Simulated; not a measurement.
TaC:
```xyz
2
Lattice="2.7682 0.0000 0.0000 0.0000 2.7682 0.0000 0.0000 0.0000 2.7682" Properties=species:S:1:pos:R:3 pbc="T T T"
Ta     0.0000     0.0000     0.0000
C      1.3841     1.3841     1.3841
```

Relaxed with PBEsol. Special points in fractions of this cell's reciprocal vectors: Γ (0.000, 0.000, 0.000); X (0.000, 0.500, 0.000); M (0.500, 0.500, 0.000); R (0.500, 0.500, 0.500).

List the band energies nearest the Fermi level at these points for plane-wave PAW PBEsol with spin–orbit coupling.

In eV from the Fermi level; about four levels below and three above (degenerate sets whole), none deeper than 8.9 eV; points with the same levels are listed once.

```tsv
k	below	above
Γ	-3.20 -3.20 -3.20 -3.20	0.81 0.81 1.24 1.24 1.24 1.24
X	-1.84 -1.84 -1.68 -1.68	5.94 5.94 6.57 6.57
M	-2.76 -2.76 -2.20 -2.20	2.04 2.04 2.12 2.12
R	-6.76 -6.76 -6.76 -6.76 -6.64 -6.64	7.18 7.18 8.43 8.43 8.43 8.43
```

Space group Pm-3m (CsCl type). The cell is a constructed one: a structure type filled with these elements; neither database checked (COD, Materials Project) lists it. It is not the phase usual at ambient conditions (space group No. 225). Symmetry was held in the PBEsol relaxation. At this level the phase is mechanically unstable. No spin polarisation was allowed.

Potentials: the earlier of the program's two PAW sets. The files were generated under PBE; for other functionals the program regenerates the frozen cores, and for LDA and PBEsol the local potential too.
